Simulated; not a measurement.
# GdB$_{2}$Ru$_{3}$: relax at fixed volume, PBEsol + D3(BJ) +U (Gd: 6.0 eV), ferromagnetic start (computed with an electronic-structure code, plane waves, PAW)

```yaml
crystal:
  lattice:
    - [5.37849, 0.00000, 0.00000]
    - [-2.68925, 4.65791, 0.00000]
    - [0.00000, 0.00000, 2.95527]
  atoms:
    - { symbol: Gd, position: [0.00000, 0.00000, 0.00000] }
    - { symbol: B, position: [0.33333, 0.66667, 0.00000] }
    - { symbol: B, position: [0.66667, 0.33333, 0.00000] }
    - { symbol: Ru, position: [0.50000, 0.00000, 0.50000] }
    - { symbol: Ru, position: [0.50000, 0.50000, 0.50000] }
    - { symbol: Ru, position: [0.00000, 0.50000, 0.50000] }
```

Command:

```bash
dft run input.yaml --threads 8 --pin off --max-ram 12288MiB --backend cpu --events-out ev --progress --plain --runs-dir out
```

input.yaml:

```yaml
crystal:
  lattice:
    - [5.378494842, 0.0, 0.0]
    - [-2.689247421, 4.6579131673, 0.0]
    - [0.0, 0.0, 2.9552670832]
  atoms:
    - { symbol: Gd, position: [0.0, 0.0, 0.0], spin: 7.79 }
    - { symbol: B, position: [0.3333333333, 0.6666666667, 0.0] }
    - { symbol: B, position: [0.6666666667, 0.3333333333, 0.0] }
    - { symbol: Ru, position: [0.5, 0.0, 0.5] }
    - { symbol: Ru, position: [0.5, 0.5, 0.5] }
    - { symbol: Ru, position: [0.0, 0.5, 0.5] }
basis:
  ecutwfc: 420
  ecutrho_ratio: 4
kpoints:
  mp_grid: { grid: [6, 6, 8] }
hamiltonian:
  xc: pbesol
  dispersion: d3bj
  hubbard:
    sites:
      - { species: Gd, l: f, u_eff: 6.0, starting_ns: start.occupation_matrices }
    ns_hold: { iters: 6 }
scf:
  occupations: { method: gaussian, width: 0.05 }
  lower_state_search: "off"
output:
  forces: true
  stress: true
  eigenvalues: true
  populations: true
magnetization:
  spin_polarized: true
relax:
  f_tol: 0.04
  max_steps: 40
  cell: { stress_tol: 0.4, fix: [volume] }
```

The occupation-matrix file comes from the run at the neighbouring volume.

Output (shortened):

```
Gd: projections on atomic orbitals take those of the free atom [Kr 4d10] 4f7 5s2 5p6 5d1 6s2, of charge +0.00 (hamiltonian.pseudopotentials.projection_atoms); the dataset's partial waves leave at most 2.5e-4 of an orbital's norm unspanned inside its sphere
B: projections on atomic orbitals take those of the free atom [He] 2s2 2p1, of charge +0.00 (hamiltonian.pseudopotentials.projection_atoms); the dataset's partial waves leave at most 3.0e-9 of an orbital's norm unspanned inside its sphere
Ru: projections on atomic orbitals take those of the free atom [Ar 3d10] 4s2 4p6 4d7 5s1, of charge +0.00 (hamiltonian.pseudopotentials.projection_atoms); the dataset's partial waves leave at most 8.1e-6 of an orbital's norm unspanned inside its sphere
[…]
--- Forces (eV/Å), atoms counted from 1 ---
  atom   1  Gd     0.00000000     0.00000000     0.00000000
  atom   2  B      0.00000000     0.00000000     0.00000000
  atom   3  B     -0.00000000    -0.00000000     0.00000000
  atom   4  Ru     0.00000000    -0.00000000     0.00000000
  atom   5  Ru     0.00000000     0.00000000     0.00000000
  atom   6  Ru    -0.00000000     0.00000000     0.00000000
--- Stress (GPa, compression-positive) ---
        6.505353       0.000000       0.000000
        0.000000       6.505353       0.000000
        0.000000       0.000000       6.532507
  P = ⅓ Tr σ = 6.5144 GPa (65.144 kbar)
--- Relaxed structure (1 steps of the walk, 1 accepted, 1 SCFs on fresh bases) ---
  F+E_penalty+E_count = -26988.16507810 eV   max|allowed force component| = 1.850e-17 eV/Å   (the final SCF, on the basis selected at the relaxed cell)
  cell:  # Å, volume = 74.0370 Å³
    - [5.378494842002557, 0.0, 0.0]
    - [-2.6892474210012787, 4.657913167297785, 0.0]
    - [0.0, 0.0, 2.9552670832]
  atoms:
    - { symbol: Gd, position: [0.0, 0.0, 0.0] }
    - { symbol: B, position: [0.3333333333333333, 0.6666666666666667, 0.0] }
    - { symbol: B, position: [0.6666666666666667, 0.3333333333333333, 0.0] }
    - { symbol: Ru, position: [0.5, 0.0, 0.5] }
    - { symbol: Ru, position: [0.5, 0.5, 0.5] }
    - { symbol: Ru, position: [0.0, 0.5, 0.5] }
--- Löwdin populations: 6 sites ---
  site symbol       q [e]    m [muB]
     0     Gd     17.7343     7.2194
     1      B      3.5615    -0.0031
     2      B      3.5615    -0.0031
     3     Ru     15.6546    -0.0950
     4     Ru     15.6546    -0.0950
     5     Ru     15.6546    -0.0950
  spilling = 0.002487 (of n_electrons = 72.000000)
```

In short: gap on the mesh zero (metallic on this mesh); pressure 6.5 GPa; largest spin moment of an atom 7.07 μB, counted in the atom's sphere (Löwdin populations divide the density otherwise); dispersion energy -2.927 eV a cell; the cell vectors change by under 0.002 Å; this cell is a step in a search for zero pressure at this level, not its equilibrium.

Time: 6.3 s on 8 threads of Arm Neoverse V2, with other jobs on the host, peak memory 0.73 GiB.

Caveats: filled bands differ between k-points; not tested for a lower state; only parallel moments were run, and the real order may differ; spin–orbit coupling is left out; state of the open shells carried from another run; the cell typed comes from this study's own search for zero pressure.
